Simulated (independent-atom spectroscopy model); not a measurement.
Ba₂DyTaO₆: electron backscattering and penetration

Material: Ba₂DyTaO₆, density 7.639 g/cm³ (from a DFT-relaxed cell). Monte Carlo simulation with 6000 electron tracks, free-atom Dirac elastic cross sections and the Joy-Luo stopping power; no straggling, secondaries or channelling.

Input settings:

```yaml
task: "sem"
elements: ["Ba", "Dy", "Ta", "O"]
counts: [2, 1, 1, 6]
density: 7.639   # g/cm^3
beam_energy: [3, 7, 10]   # keV
tilt: 0   # deg
```

Beam tilt 0° from the normal.

```
beam (keV)  backscatter coefficient  mean exit energy / beam energy  depth holding 99 % of tracks (nm)  median deposition depth (nm)  radius holding 90 % of exits (nm)
         3                     0.37                            0.72                                 74                            22                                 34
         7                     0.39                            0.73                                240                            73                                120
        10                     0.38                            0.74                                430                           130                                220
```

Run: 0.57 s of CPU time on 1 thread of Intel(R) Xeon(R) Processor @ 2.60GHz (shared host), peak memory 0.87 GiB.
